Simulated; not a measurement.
BeTe in space group P-6m2 (No. 187; Be on 1a, Te on 1f), plane-wave PAW PBE, all energies at zero smearing, with the estimated change up to a 700 eV cutoff added, with one set of potentials and settings (totals compare only within such a set). Cell of 2 atoms (1 Be, 1 Te): -7071.915 eV.

```json
[
 {"element": "Be", "reference phase": "P6_3/mmc, 2 atoms in the cell", "E (eV/atom)": "-92.7620"},
 {"element": "Te", "reference phase": "P3_221, 3 atoms in the cell", "E (eV/atom)": "-6979.9590"}
]
```

Formation energy per atom, worked out: (-7071.915 − 1×(-92.7620) − 1×(-6979.9590))/2 = 0.403 eV/atom (39 kJ per mol of atoms), at 0 K, without zero-point energy or fitted corrections.

A made-up cell: these elements were put on the sites of a structure type; neither database checked (COD, Materials Project) lists it. COD files the formula under space group No. 216, so this cell is another polymorph or a model. Its standing as an ambient phase is unchecked. Symmetry was held in the PBE relaxation; its stability against distortions is not shown here. The references are the lowest solids computed at this level, not always the standard phases. Spin–orbit coupling is left out wherever it is not named.

Potentials: the later of the program's two PAW sets.
